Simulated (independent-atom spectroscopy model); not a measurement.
**X-ray reflectivity of La₂O₃ / In / GaAs / CaF₂ / SiO₂**

Simulated: specular X-ray reflectivity by Parratt recursion with Névot-Croce roughness and Henke factors; no beam divergence or background; θ is the grazing angle of incidence, not 2θ. Photon energy 17479.3 eV; layers from the top.

| layer | density (g/cm³) | thickness (nm) | roughness of its top (nm) |
| --- | --- | --- | --- |
| La₂O₃ | 6.37 | 24.1 | 0.59 |
| In | 6.44 | 5.26 | 0.41 |
| GaAs | 4.99 | 3.98 | 0.48 |
| CaF₂ | 2.77 | 2.05 | 0.68 |
| SiO₂ | 2.2 | substrate | 0.27 |

(θ (°), log₁₀ R): (0.060, -0.01), (0.070, -0.02), (0.080, -0.02), (0.090, -0.02), (0.100, -0.03), (0.110, -0.03), (0.120, -0.04), (0.130, -0.05), (0.140, -0.07), (0.150, -0.12), (0.160, -0.39), (0.170, -0.95), (0.180, -0.77), (0.190, -1.14), (0.200, -1.65), (0.210, -1.41), (0.220, -1.39), (0.230, -1.64), (0.240, -1.98), (0.250, -1.99), (0.260, -1.93), (0.270, -2.02), (0.280, -2.20), (0.290, -2.30), (0.300, -2.29), (0.310, -2.34), (0.320, -2.50), (0.330, -2.69), (0.340, -2.68), (0.350, -2.58), (0.360, -2.58), (0.370, -2.73), (0.380, -3.02), (0.390, -3.19), (0.400, -3.02), (0.410, -2.88), (0.420, -2.89), (0.430, -3.08), (0.440, -3.40), (0.450, -3.57), (0.460, -3.36), (0.470, -3.20), (0.480, -3.20), (0.490, -3.36), (0.500, -3.67), (0.510, -3.92), (0.520, -3.75), (0.530, -3.54), (0.540, -3.49), (0.550, -3.59)

The reflectivity stays below one half from 0.16° on. Away from its ends the grid shows 7 minima deeper than 0.02 in log₁₀ R, and log₁₀ R is -3.6 at 0.55°.
